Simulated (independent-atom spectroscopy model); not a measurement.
## Angle-resolved photoemission from 0.71 nm Fe on Si

Model calculation of the angle-resolved photoelectron peak ratio of a uniform film on a substrate, with effective attenuation lengths from TPP-2M inelastic mean free paths (nominal band gaps) corrected for elastic scattering by the single-scattering albedo, Dirac-Hartree-Slater cross sections, magic-angle geometry in the dipole approximation. Angles are from the surface normal. Film Fe (7.14 g/cm³) on Si (2.33 g/cm³), photon energy 1486.7 eV, peaks Fe 2p3/2 (film) and Si 2s (substrate).

Attenuation lengths: 1.10 nm for the film peak in the film, 1.74 nm for the substrate peak in the film and 2.75 nm in the substrate.

The ratio is R = R∞·[1 − exp(−d/(L_f cos θ))]/exp(−d/(L_s cos θ)), with L_f and L_s the first two lengths and R∞ = 6.751 the ratio of the bulk signals, which holds the third.

```csv
emission angle (°),film/substrate ratio
0,4.83
10,4.92
20,5.18
30,5.69
40,6.55
45,7.20
50,8.07
55,9.29
```
